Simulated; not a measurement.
A relaxation computed with an electronic-structure code, from input to last step.

```yaml
crystal:
  lattice:
    - [-2.3940547262, 2.3940547262, 5.3477586091]
    - [2.3940547262, -2.3940547262, 5.3477586091]
    - [2.3940547262, 2.3940547262, -5.3477586091]
  atoms:
    - { symbol: Pt, position: [0.0, 0.0, 0.0] }
    - { symbol: Pb, position: [0.5, 0.5, 0.0] }
    - { symbol: Pb, position: [0.25, 0.75, 0.5] }
    - { symbol: Pb, position: [0.75, 0.25, 0.5] }
basis:
  ecutwfc: 420
kpoints:
  mp_grid: { grid: [6, 6, 6] }
hamiltonian:
  xc: pbe
scf:
  occupations: { method: gaussian, width: 0.1 }
  lower_state_search: "off"
output:
  forces: true
  stress: true
  eigenvalues: true
relax:
  adjacent_minimum: "off"
  f_tol: 0.04
  max_steps: 70
  cell: { stress_tol: 0.4 }
```

```bash
dft run input.yaml --threads 1 --pin off --max-ram 2560MiB --backend cpu --events-out ev --progress --plain --runs-dir out
```

The calculation used DFT PBE, scalar-relativistic, plane waves, PAW.

Of 9 frames 9 are shown, positions in Å and forces in eV/Å; the SCF threshold varies from step to step. Steps run on the plane waves of an earlier cell, with a Pulay correction in the pressure. The basis is chosen afresh for the last frame, the zero of the energies, and at times for earlier ones too; energy and pressure step there, also at an unchanged geometry.

```xyz
4
Lattice="-2.3941 2.3941 5.3478 2.3941 -2.3941 5.3478 2.3941 2.3941 -5.3478" Properties=species:S:1:pos:R:3:forces:R:3 pbc="T T T" step=1 free_energy_over_end_meV_per_atom=135.29 pressure_GPa=-6.33
Pt    0.0000    0.0000    0.0000    0.0000    0.0000    0.0000
Pb    0.0000    0.0000    5.3478    0.0000    0.0000    0.0000
Pb    2.3941    0.0000    2.6739    0.0000    0.0000    0.0000
Pb    0.0000    2.3941    2.6739    0.0000    0.0000    0.0000
4
Lattice="-2.3004 2.3004 5.0869 2.3004 -2.3004 5.0869 2.3004 2.3004 -5.0869" Properties=species:S:1:pos:R:3:forces:R:3 pbc="T T T" step=2 free_energy_over_end_meV_per_atom=33.62 pressure_GPa=-1.50
Pt    0.0000    0.0000    0.0000    0.0000    0.0000    0.0000
Pb    0.0000    0.0000    5.0869    0.0000    0.0000    0.0000
Pb    2.3004    0.0000    2.5435    0.0000    0.0000    0.0000
Pb    0.0000    2.3004    2.5435    0.0000    0.0000    0.0000
4
Lattice="-2.2911 2.2911 4.9267 2.2911 -2.2911 4.9267 2.2911 2.2911 -4.9267" Properties=species:S:1:pos:R:3:forces:R:3 pbc="T T T" step=3 free_energy_over_end_meV_per_atom=26.63 pressure_GPa=0.83
Pt    0.0000    0.0000    0.0000    0.0000    0.0000    0.0000
Pb    0.0000    0.0000    4.9267    0.0000    0.0000    0.0000
Pb    2.2911    0.0000    2.4633    0.0000    0.0000    0.0000
Pb    0.0000    2.2911    2.4633    0.0000    0.0000    0.0000
4
Lattice="-2.3107 2.3107 4.8742 2.3107 -2.3107 4.8742 2.3107 2.3107 -4.8742" Properties=species:S:1:pos:R:3:forces:R:3 pbc="T T T" step=4 free_energy_over_end_meV_per_atom=23.72 pressure_GPa=0.45
Pt    0.0000    0.0000    0.0000    0.0000    0.0000    0.0000
Pb    0.0000    0.0000    4.8742    0.0000    0.0000    0.0000
Pb    2.3107    0.0000    2.4371    0.0000    0.0000    0.0000
Pb    0.0000    2.3107    2.4371    0.0000    0.0000    0.0000
4
Lattice="-2.3834 2.3834 4.6103 2.3834 -2.3834 4.6103 2.3834 2.3834 -4.6103" Properties=species:S:1:pos:R:3:forces:R:3 pbc="T T T" step=5 free_energy_over_end_meV_per_atom=11.93 pressure_GPa=-0.14
Pt    0.0000    0.0000    0.0000    0.0000    0.0000    0.0000
Pb    0.0000    0.0000    4.6103    0.0000    0.0000    0.0000
Pb    2.3834    0.0000    2.3051    0.0000    0.0000    0.0000
Pb    0.0000    2.3834    2.3051    0.0000    0.0000    0.0000
4
Lattice="-2.4420 2.4420 4.3485 2.4420 -2.4420 4.3485 2.4420 2.4420 -4.3485" Properties=species:S:1:pos:R:3:forces:R:3 pbc="T T T" step=6 free_energy_over_end_meV_per_atom=0.61 pressure_GPa=0.09
Pt    0.0000    0.0000    0.0000    0.0000    0.0000    0.0000
Pb    0.0000    0.0000    4.3485    0.0000    0.0000    0.0000
Pb    2.4420    0.0000    2.1742    0.0000    0.0000    0.0000
Pb    0.0000    2.4420    2.1742    0.0000    0.0000    0.0000
4
Lattice="-2.4732 2.4732 4.2237 2.4732 -2.4732 4.2237 2.4732 2.4732 -4.2237" Properties=species:S:1:pos:R:3:forces:R:3 pbc="T T T" step=7 free_energy_over_end_meV_per_atom=-0.13 pressure_GPa=0.24
Pt    0.0000    0.0000    0.0000    0.0000    0.0000    0.0000
Pb    0.0000    0.0000    4.2237    0.0000    0.0000    0.0000
Pb    2.4732    0.0000    2.1118    0.0000    0.0000    0.0000
Pb    0.0000    2.4732    2.1118    0.0000    0.0000    0.0000
4
Lattice="-2.4674 2.4674 4.2626 2.4674 -2.4674 4.2626 2.4674 2.4674 -4.2626" Properties=species:S:1:pos:R:3:forces:R:3 pbc="T T T" step=8 free_energy_over_end_meV_per_atom=-0.33 pressure_GPa=-0.02
Pt    0.0000    0.0000    0.0000    0.0000    0.0000    0.0000
Pb    0.0000    0.0000    4.2626    0.0000    0.0000    0.0000
Pb    2.4674    0.0000    2.1313    0.0000    0.0000    0.0000
Pb    0.0000    2.4674    2.1313    0.0000    0.0000    0.0000
4
Lattice="-2.4674 2.4674 4.2626 2.4674 -2.4674 4.2626 2.4674 2.4674 -4.2626" Properties=species:S:1:pos:R:3:forces:R:3 pbc="T T T" step=9 free_energy_over_end_meV_per_atom=0.00 pressure_GPa=-0.03
Pt    0.0000    0.0000    0.0000    0.0000    0.0000    0.0000
Pb    0.0000    0.0000    4.2626    0.0000    0.0000    0.0000
Pb    2.4674    0.0000    2.1313    0.0000    0.0000    0.0000
Pb    0.0000    2.4674    2.1313    0.0000    0.0000    0.0000
```

The start puts this composition into another compound's structure type, which needn't suit it. At the end the space group is I4/mmm (tolerance 0.05 Å).

It took 77 s on 1 thread of Arm Neoverse V1, with other jobs on the host, peak memory 0.46 GiB.

The k mesh is coarse. Spin–orbit coupling is left out, which can shift energies with elements as heavy as these.